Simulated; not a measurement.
# PaTl3 (TiAl3-type structure)

The computed numbers are results of PBE, scalar-relativistic (collinear spin) in a plane-wave PAW code at 420 eV, Γ-centred 10×10×10 mesh, 0.05 eV Gaussian smearing; PAW files: the program's generated set soft_2.

```yaml
crystal:
  lattice:
    - [-2.34013, 2.34013, 5.01543]
    - [2.34013, -2.34013, 5.01543]
    - [2.34013, 2.34013, -5.01543]
  atoms:
    - { symbol: Pa, position: [0.00000, 0.00000, 0.00000] }
    - { symbol: Tl, position: [0.50000, 0.50000, 0.00000] }
    - { symbol: Tl, position: [0.75000, 0.25000, 0.50000] }
    - { symbol: Tl, position: [0.25000, 0.75000, 0.50000] }
```

The start was a prototype's sites filled with these elements, not a measured cell.

Magnetic state: ferromagnetic, site spin moments Pa 0.97 μB.

The cell above was scaled in volume, and shape and atoms were relaxed at each volume within its symmetry. Energies are counted from the cell above.

```
V (Å³/atom)  ΔE (meV/atom)  P (GPa)  largest moment (μB)
      25.95           14.8      3.2                 0.00
      26.37            7.9      2.4                 0.70
      26.92            2.1      1.2                 0.88
      27.47            0.0      0.0                 0.97
      28.01            1.7     -1.0                 1.03
      28.56            6.8     -1.9                 1.08
      29.39              ?        ?                    ?
      30.21           38.2     -4.0                 1.25
```

Q: Fill in the withheld row.

A: ΔE (meV/atom): 19.9, P (GPa): -3.1, largest moment (μB): 1.15.

Q: Can a bulk modulus be trusted from these points?

A: No. The site moments jump between neighbouring points, so the points belong to different magnetic states and not to one curve.

The magnetic state changes along the curve.

For elements this heavy, spin–orbit coupling would shift levels and gaps; it isn't included here. The run wasn't fully tested for a lower electronic state. Site moments are of spin, integrated over atomic spheres. The moments were started parallel, and the real magnetic order may be another. The run is a metal.

Cost: 8 of the runs behind this (inputs of 4 atoms) took 73 s to 2.5 min of wall time each (median 1.9 min), on 2 threads (processor not recorded). The program was a development build.
